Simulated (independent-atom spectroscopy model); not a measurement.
## Electron backscattering and penetration of RbLaS₂

Material: RbLaS₂, density 3.922 g/cm³ (from a cell in the Crystallography Open Database). Simulated by single-scattering Monte Carlo in a thick homogeneous target (6000 tracks per energy, so values carry statistical noise): Dirac partial-wave elastic cross sections of free atoms and continuous slowing down by the Joy-Luo formula, without straggling or secondary electrons. Tracks are followed down to 3 % of the beam energy or 100 eV, whichever is larger.

Beam tilt 60° from the normal.

```tsv
beam (keV)	backscatter coefficient	mean exit energy / beam energy	depth holding 99 % of tracks (nm)	median deposition depth (nm)	radius holding 90 % of exits (nm)
2	0.50	0.74	62	14	38
3	0.52	0.75	110	26	67
15	0.54	0.79	1300	350	810
```

Run: 0.47 s of CPU time on 1 thread of Intel(R) Xeon(R) Processor @ 2.60GHz (shared host), peak memory 0.87 GiB.
